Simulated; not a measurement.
Cd single point

input.yaml

```yaml
crystal:
  lattice:
    - [1.87939131, 3.24250258, 0.01104429]
    - [-1.89745187, 3.25292965, 0.00994198]
    - [0.00179012, 0.01967318, 6.11356861]
  atoms:
    - { symbol: Cd, position: [0.385268, 0.126578, 0.180523] }
    - { symbol: Cd, position: [0.625153, 0.723408, 0.839916] }
kpoints:
  mp_grid: { grid: [6, 6, 3], shift: [0.0, 0.0, 0.0] }
magnetization:
  spin_polarized: false
scf:
  occupations: { method: fermi_dirac, width: 0.0798 }
  lower_state_search: "off"
  max_iter: 200
hamiltonian:
  pseudopotentials: { kind: paw }
  xc: r2scan
basis:
  ecutwfc: 500
  fft_grid_basis: typed
output:
  forces: true
  stress: true
  eigenvalues: true
  bader: true
  populations: true
  elf: true
  write_potential: true
  volumetric_format: npy
  dos:
    e_range: [-12, 8]
    de: 0.05
    projected: { site_lists: { Cd: [Cd] } }
checkpoint:
  read: saved_state
```

The run starts from an earlier solution of this cell. 

Parts of the output:

```
SCF iter   1: F=-16534.8008 eV  Δρ=5.50e-4  dr2=4.76e-4  dr2_τ=1.03e-4
SCF iter   2: F=-16534.8011 eV  Δρ=4.99e-4  dr2=3.01e-4  dr2_τ=1.42e-5
SCF iter   3: F=-16534.8012 eV  Δρ=1.20e-4  dr2=1.86e-5  dr2_τ=1.09e-6
SCF iter   4: F=-16534.8012 eV  Δρ=2.77e-5  dr2=1.11e-6  dr2_τ=4.72e-8
SCF iter   5: F=-16534.8012 eV  Δρ=1.52e-5  dr2=1.81e-7  dr2_τ=1.92e-8
SCF iter   6: F=-16534.8012 eV  Δρ=3.33e-6  dr2=1.00e-8  dr2_τ=6.83e-10
Free energy (F): -16534.8012 eV
Harris-Foulkes:  -16534.8012 eV  (|F-HF|=2.16e-8)
Internal energy: -16534.7791 eV  (E = F + TS)
E sigma→0 (E₀):  -16534.7901 eV
Entropy (-TS):   -0.0221 eV (-11.073 meV/atom)
Fermi energy:    6.6857 eV
--- Per-component energies (eV) ---
  E_band       = -1136.2150
  E_kinetic    = 1011.7419
  E_local      = -8484.2427  (includes V_loc(G=0)·N_el)
  E_nonlocal   = 65.3887
  E_hartree    = 3923.5311
  E_xc         = -335.4428
  E_vxc        = -491.6339  (∫ρ·V_xc dr)
  E_paw        = -8210.3273  (= ΣΔE_a)
  E_vpaw       = -1120.3237  (= ΣTr[D̂ρ^β])
  E_aug_tail   = 0.0000  (compensation charges beyond the density's cutoff)
  E_vtau       = 35.7963  (kinetic-family band-sum trace: ∫τ·v_τ [+ j·A + Jᵃ·Aᵃ] dr)
  E_ewald      = -4504.2985
  E_core_change = -1.1295  (= ΣΔE_core)
  E_smearing   = -0.0221  (= −TS)
--- Forces (eV/Å), atoms counted from 1 ---
  atom   1  Cd    -1.2434     0.5561     1.8945
  atom   2  Cd     1.2434    -0.5561    -1.8945
--- Stress (GPa, compression-positive) ---
        0.2020      -1.4521      -5.7877
       -1.4521      -2.6821       2.6380
       -5.7877       2.6380       6.3643
  P = ⅓ Tr σ = 1.2947 GPa (12.947 kbar)
--- Bader charges: 2 sites ---
  site symbol  charge [e]  shift [e]
     0     Cd      0.0000     0.0000
     1     Cd      0.0000     0.0000
```

Origin: a known structure type with other elements, at an estimated volume, so it need not be a known compound. Caveats: the k mesh is coarse if the cell is a metal; atoms or cell far from equilibrium.

Run time: the run behind this (2 atoms in its input) needed 36 s of wall time on one thread (processor not recorded). The program was a development build.
